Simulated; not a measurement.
All numbers below come from an electronic-structure code, DFT PBE, scalar-relativistic, plane waves, PAW. Cutoff 420 eV, Γ-centred meshes of about 0.25 Å⁻¹ or finer for metals and 0.3 Å⁻¹ for insulators (2π included), Gaussian smearing. No spin polarisation.

A search for Si2Sb5Se relaxed 27 candidates briefly (structure types from databases with the species swapped and random cells on Wyckoff sites, of up to 8 atoms) and refined the best few, then tested the leader with random kicks.

Energies over the elements count from the elements' standard structures at the same level, with no fitted energy shifts.

Task: What is the best cell found for Si2Sb5Se?

Result: Space group Cm (No. 8), monoclinic, a = 12.076 Å, b = 6.231 Å, c = 8.013 Å, β = 131.1°. Around Si lie 4 Sb at 2.65–2.67 Å and 2 Si at 3.08–3.15 Å; Sb on its first site has 2 Si at 2.66 Å and 1 Se at 2.70 Å; around Sb on its second site lie 2 Si at 2.65 Å and 1 Sb at 2.98 Å; around Sb on its third site lie 2 Si at 2.67 Å, 1 Se at 2.93 Å and 1 Sb at 3.20 Å; Se is surrounded by 1 Sb at 2.70 Å, 1 Sb at 2.93 Å and 2 Sb at 3.12 Å; 2 more sites not described. It came from a cell built on the sites of a database cell of Li2BiF5 (I4/m), after a further fall when its atoms were moved at random. Its energy over the elements is +0.16 eV/atom, and it has no gap on the mesh. Its phonons weren't computed. 

```
CELL_PARAMETERS angstrom
6.03781 -3.11532 0.00000
6.03781 3.11532 0.00000
-5.26658 0.00000 6.03890
ATOMIC_POSITIONS crystal
Si 0.27782 0.77156 0.53005
Si 0.77156 0.27782 0.53005
Sb 0.83586 0.83586 0.50221
Sb 0.33598 0.33598 0.17998
Sb 0.69158 0.69158 0.89146
Sb 0.18318 0.18318 0.48980
Sb 0.45440 0.45440 0.95078
Se 0.94878 0.94878 0.92544
```

It is the lowest found for this formula, but the separate elements lie lower; larger cells weren't tried. Spin–orbit coupling, which can matter for Sb, is left out. The reference form of Se is held partly by dispersion forces, which this level lacks. The runs of the search kept here took about 260 CPU minutes on Intel(R) Xeon(R) Platinum 8175M CPU @ 2.50GHz (Skylake/Cascade Lake), a shared host. Some types were kept out of the candidates beforehand, so the set may lack a known form.
